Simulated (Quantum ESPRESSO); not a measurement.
```
CELL_PARAMETERS angstrom
      4.12911     0.00000     0.00000
     -2.06456     3.57591     0.00000
      0.00000     0.00000     7.39976
ATOMIC_POSITIONS crystal
  La 0.66667 0.33333 0.75000
  La 0.33333 0.66667 0.25000
  F  0.33333 0.66667 0.92003
  F  0.66667 0.33333 0.07997
  F  0.66667 0.33333 0.42003
  F  0.33333 0.66667 0.57997
  F  0.00000 0.00000 0.25000
  F  0.00000 0.00000 0.75000
```
The cell was made here from a computed Materials Project entry: strained by +1 % along the unique axis and by -0.5 % across it, atoms relaxed (PBE without dispersion, pw.x of a modified build of Quantum ESPRESSO, symmetry kept). The parent is LaF3 in P6₃/mmc; whether this form has been observed was not checked. Stability against distortions was not tested. The run has no spin polarisation.

A lattice sum over point charges, one formal value an element (La +3, F -1), with no Sternheimer factor, costs far less than a self-consistent run. Taken along the main axis of each site's self-consistent tensor, it gives:

```json
[
 {"site": "F1 (atoms 3, 4, 5, 6)", "V along that axis, point charges (a.u.)": "0.030"},
 {"site": "F2 (atoms 7, 8)", "V along that axis, point charges (a.u.)": "-0.076"}
]
```

**Question.** How do the values of PBE PAW (JTH datasets; density from pw.x of Quantum ESPRESSO, gradients reconstructed from it by a script) compare?

**Answer.** 
```tsv
site	Vzz, PAW (a.u.)	PAW over point charges
F1	0.070	2.3
F2	-0.248	3.3
```
  Cores are frozen. Against all-electron runs on small test molecules, this scheme's |Vzz| missed by −6 to +4 % (−29 % in KF) on F.
